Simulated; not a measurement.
V (bcc (W type), Im-3m) at seven volumes, plane-wave PAW LDA, scaled uniformly. One row is withheld.

```
V (Å³/atom)  P (GPa)
-----------  -------
11.397         23.59
11.773         14.57
12.149             ?
12.525         -0.01
12.900         -5.89
13.276        -10.97
13.652        -15.37
```

Fit the shown pressures and predict the withheld one.

Third-order Birch–Murnaghan: P = (3/2)B₀(x^(7/2) − x^(5/2))[1 + (3/4)(B′ − 4)(x − 1)] with x = (V₀/V)^(2/3). Least squares on the six rows gives V₀ = 12.524 Å³/atom, B₀ = 209.7 GPa, B′ = 3.76. At V = 12.149, x = 1.0205 and P = 6.75 GPa. The run itself gave 6.76 GPa.

Symmetry was held in the LDA relaxation. The workflow began spin-polarised and lost its moments.

Potentials: the earlier of the program's two PAW sets. The files were generated under PBE; for other functionals the program regenerates the frozen cores, and for LDA and PBEsol the local potential too.
